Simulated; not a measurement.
Si:
```
Si
1.0
    3.81653     0.00000     0.00000
   -1.90827     3.30521     0.00000
    0.00000     0.00000     6.31205
Si
4
Direct
  0.33333   0.66667   0.06306
  0.66667   0.33333   0.93694
  0.66667   0.33333   0.56306
  0.33333   0.66667   0.43694
```

Relaxed with PBE+D3(BJ). Special points in fractions of this cell's reciprocal vectors: Γ (0.000, 0.000, 0.000); M (0.500, 0.000, 0.000); K (0.333, 0.333, 0.000); A (0.000, 0.000, 0.500); L (0.500, 0.000, 0.500); H (0.333, 0.333, 0.500).

List the band energies nearest the valence-band maximum at these points for DFT-PBE+D3(BJ) with PAW potentials.

In eV from the valence-band maximum; about four levels below and three above (degenerate sets whole), none deeper than 8.9 eV; points with the same levels are listed once.

```tsv
k	below	above
Γ	-1.53 -1.53 -0.36 0.00 0.00	1.06 1.99 1.99
M	-4.71 -3.09 -3.03 -1.45	0.39 2.36 2.97
K	-5.24 -3.62 -3.62 -3.37	0.79 5.40 5.41 5.41
A	-0.94 -0.94 -0.94 -0.94	1.84 1.84 2.98 2.98 2.98 2.98
L	-2.48 -2.48 -2.45 -2.45	0.91 0.91 1.64 1.64
H	-4.53 -4.53 -2.02 -2.02	1.56 1.56 3.59 3.59
```

Space group P6_3/mmc. The first step of the workflow began from a Materials Project structure, measured or hypothetical; the Crystallography Open Database copy checked does not list it. It is not the phase usual at ambient conditions (space group No. 227). Symmetry was held in the PBE+D3(BJ) relaxation; its stability against distortions is not shown here.

Potentials: the later of the program's two PAW sets.
